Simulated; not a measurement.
Phonons of a relaxed structure of Be by density-functional perturbation theory (low response-accuracy setting, no LO–TO term) at Γ and zone-boundary points with q components 0 or ½ of the primitive reciprocal vectors. These are r2SCAN (plane waves to 500 eV, PAW, scalar-relativistic) values and carry that method's errors. Γ-centred k-mesh 24×24×14, Fermi–Dirac smearing 0.05 eV. The values are rounded to 5 cm⁻¹; in metals and narrow-gap cells they move by 10 % and more with mesh and smearing.

```
Be
1.0
    2.26312     0.00000     0.00000
   -1.13156     1.95992     0.00000
    0.00000     0.00000     3.56311
Be
2
Direct
  0.33333   0.66667   0.25000
  0.66667   0.33333   0.75000
```

Space group P6₃/mmc (No. 194), hcp (Mg type).

### Question
Are there soft modes? Where, and how strong?

### Answer
No instability shows at these points (nothing beyond 15i cm⁻¹, the threshold used here). Other wavevectors were not sampled, so this does not prove stability.

### Question
Give the phonon wavenumbers.

### Answer
```csv
q,wavenumbers (cm⁻¹; i marks imaginary)
Γ,"0 (×3), 465 (×2), 715"
"M (½, 0, 0)","410, 440, 595, 605, 620, 625"
"A (0, 0, ½)","365 (×4), 515 (×2)"
"L (½, 0, ½)","505 (×2), 530 (×2), 675 (×2)"
```

No spin polarisation in the result.
